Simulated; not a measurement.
BaZrS$_{3}$ in space group Pnma (No. 62; Ba on 4c, Zr on 4a, S on 4c, S on 8d) under volume change, plane-wave PAW PBEsol, shape and atoms relaxed at each volume.

| V (Å³/atom) | E − E(relaxed) (meV/atom) | P (GPa) | gap on the k-mesh (eV) |
|---|---|---|---|
| 22.081 | 54.3 | 8.55 | 0.71 |
| 22.809 | 23.0 | 5.31 | 0.81 |
| 23.537 | 5.5 | 2.48 | 0.87 |
| 24.265 | 0.0 | 0.00 | 0.92 |
| 24.993 | 5.0 | -2.12 | 0.96 |
| 25.721 | 18.8 | -3.94 | 1.00 |
| 26.449 | 40.4 | -5.49 | 1.02 |

Q: What does a third-order Birch–Murnaghan fit give for V₀, B₀ and B′?

A: V₀ = 24.27 Å³/atom, B₀ = 75.6 GPa, B′ = 3.8.

Q: How does the gap respond to pressure near equilibrium?

A: dE_g/d ln V ≈ 1.6 eV, so dE_g/dP = −(dE_g/d ln V)/B₀ ≈ -22 meV/GPa (for the gap sampled on this mesh).

The PBEsol relaxation kept the symmetry of its start. The run is not spin-polarised. Scalar-relativistic: spin–orbit coupling is off unless named, which matters more the heavier the elements.

Potentials: the later of the program's two PAW sets.
